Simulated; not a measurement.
Ta2AlN2 and its competing phases

Computed with DFT PBE, scalar-relativistic, plane waves, PAW. Settings: cutoff 420 eV, Γ-centred meshes spaced at most about 0.3 Å⁻¹, and about 0.25 Å⁻¹ or finer for metals (2π included), Gaussian smearing. No spin polarisation.

Formation energies are uncorrected and refer to the elements' standard structures at the same level (N₂ as a molecule).

Temperature and zero-point effects are left out. Spin–orbit coupling, which can matter for Ta, is left out. A magnetic state wasn't ruled out in cells without spin, among them Ta2AlN2 P4/mmm.

The competitors are the elements and 10 reference phases of this chemical system (from databases or known types, among them AlN, Ta2Al, Ta2N, Ta3N, Ta3N5, Ta4N3, Ta4N5, Ta5N6), relaxed at the same level; other known phases may be missing.

The candidate was reached from: random cell.

```
Ta Al N
1.0
     2.80595    0.00000    0.00000
     0.00000    2.80595    0.00000
     0.00000    0.00000    7.28790
Ta Al N
2 1 2
Direct
  0.00000 0.00000 0.79675
  0.00000 0.00000 0.20325
  0.50000 0.50000 0.50000
  0.00000 0.00000 0.50000
  0.50000 0.50000 0.00000
```

The lowest competing mixture at this composition:

```json
{"phase": "AlN", "space group": "P6_3mc (No. 186)", "source": "COD", "share of atoms": "0.4000", "ΔE_f (eV/atom)": "-1.368"}
{"phase": "Ta2N", "space group": "P-31m (No. 162)", "source": "Materials Project", "share of atoms": "0.6000", "ΔE_f (eV/atom)": "-0.913"}
```

**Question.** What are the hull's energy here, the candidate's formation energy and its margin?

**Answer.** The hull lies at -1.095 eV/atom, the weighted sum of the last column. The candidate has -0.205 eV/atom, which is 0.89 eV/atom above it. The candidate matches no cell in the subsets of the Crystallography Open Database and the Materials Project at hand. The margin is far too high for a likely synthesis.
